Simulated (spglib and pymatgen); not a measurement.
This cell was written in a non-standard basis with a shifted origin.

```
Al2Pt
1.0
    3.34639     1.96725     1.52538
   -0.69525     3.19258    -2.59215
    0.33063     0.67818     4.10195
Al Pt
2 1
Direct
  0.46868   0.34384   0.24290
  0.96868   0.84384   0.24290
  0.71868   0.59384   0.74290
```

Q: Determine the space group and list the independent atoms.

A: Cubic, point group m-3m, Pearson symbol cF12; the primitive cell holds 3 atoms. Sites, in one of the equivalent choices of origin:

Space group Fm-3m (No. 225); a = b = c = 5.898 Å, α = β = γ = 90.00°

```json
[
 {"atom": "Al", "site": "8c", "symmetry": "-43m", "x": "0.2500", "y": "0.2500", "z": "0.2500"},
 {"atom": "Pt", "site": "4a", "symmetry": "m-3m", "x": "0.0000", "y": "0.0000", "z": "0.0000"}
]
```

Structure: Materials Project mp-1502, relaxed with DFT. Worked out with spglib and pymatgen to 0.01 Å.
